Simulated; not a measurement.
CoPtO2:
```
CELL_PARAMETERS angstrom
      1.39141     0.80333     5.85374
     -1.39141     0.80333     5.85374
      0.00000    -1.60667     5.85374
ATOMIC_POSITIONS crystal
  Co 0.50000 0.50000 0.50000
  Pt 0.00000 0.00000 0.00000
  O  0.11230 0.11230 0.11230
  O  0.88770 0.88770 0.88770
```

Relaxed with LDA. Special points in fractions of this cell's reciprocal vectors: Γ (0.000, 0.000, 0.000); T (0.500, 0.500, 0.500); H2 (0.821, 0.179, 0.500); H0 (0.500, -0.179, 0.179); L (0.500, 0.000, 0.000); S0 (0.340, -0.340, 0.000); S2 (0.660, 0.000, 0.340); F (0.500, 0.000, 0.500).

**Question.** List the band energies nearest the Fermi level at these points for DFT-LDA with PAW potentials.

**Answer.** In eV from the Fermi level; about four levels below and three above (degenerate sets whole), none deeper than 8.9 eV; points with the same levels are listed once.

```csv
k,below,above
Γ,-2.07 -2.07 -1.77 -1.77 -1.60,1.88 1.88 2.93
T,-2.00 -2.00 -0.89 -0.82 -0.82,1.39 1.39 4.04
H2,-2.59 -1.60 -1.39 -0.99,0.47 1.01 1.58
L,-1.58 -1.28 -1.01 -0.01,1.02 1.26 1.33
S0,-2.60 -1.61 -1.40 -0.97,0.44 1.04 1.54
F,-1.99 -1.27 -1.06 -0.01,0.16 1.74 2.28 2.28
```

Space group R-3m. Symmetry was held in the LDA relaxation; of distortions, only those at the zone centre were tested. The run is not spin-polarised. No Hubbard U is applied. This is the delafossite PtCoO2, with low-spin Co³⁺, which is a metal in experiment too. Spin–orbit coupling is left out wherever it is not named.

Potentials: the later of the program's two PAW sets.
